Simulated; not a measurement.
ZnO:
Space group Fm-3m (No. 225); a = b = c = 4.3298 Å, α = β = γ = 90.00°

```json
[
 {"atom": "O", "site": "4a", "symmetry": "m-3m", "x": "0.0000", "y": "0.0000", "z": "0.0000"},
 {"atom": "Zn", "site": "4b", "symmetry": "m-3m", "x": "0.5000", "y": "0.5000", "z": "0.5000"}
]
```
(The calculation used a cell of 2 atoms; values per cell refer to that cell.)

Relaxed with PBE. DFT-PBE with PAW potentials gives a gap of 0.75 eV.

What gap does HSE06 give on the same cell (PAW)?

2.49 eV, 1.73 eV more. The hybrid was solved on a coarser mesh and at special points; its gap is the smallest among all of these.

```json
[
 {"k": "Γ", "v1 PBE": "-1.24", "c1 PBE": "0.75", "v1 HSE06": "-1.07", "c1 HSE06": "2.49"},
 {"k": "X", "v1 PBE": "-2.61", "c1 PBE": "4.10", "v1 HSE06": "…", "c1 HSE06": "…"},
 {"k": "L", "v1 PBE": "0.00", "c1 PBE": "5.40", "v1 HSE06": "…", "c1 HSE06": "…"},
 {"k": "W", "v1 PBE": "-2.07", "c1 PBE": "6.64", "v1 HSE06": "…", "c1 HSE06": "…"},
 {"k": "K", "v1 PBE": "-1.38", "c1 PBE": "5.90", "v1 HSE06": "…", "c1 HSE06": "…"}
]
```

Top valence (v1) and lowest conduction level (c1) in eV from each method's valence maximum (which need not be a listed point): supply the withheld HSE06 values.


- K, v1 HSE06: -1.44
- K, c1 HSE06: 8.06
- W, v1 HSE06: -2.18
- W, c1 HSE06: 8.86
- X, v1 HSE06: -2.56
- X, c1 HSE06: 6.20
- L, v1 HSE06: 0.00
- L, c1 HSE06: 7.19

Cost on shared cores: the PBE run (SCF on a 11×11×11 mesh, then bands and DOS) roughly 8 core-seconds, the HSE06 run (SCF on 8×8×8, then a few points) roughly 90 core-seconds; the tasks are unlike.

This is a known high-pressure phase of the composition, computed here at zero pressure and temperature. The PBE relaxation kept the symmetry of its start; phonons on a q-mesh show no instability. The volume moved by 21 % from the start of the relaxation.

Potentials: the later of the program's two PAW sets.
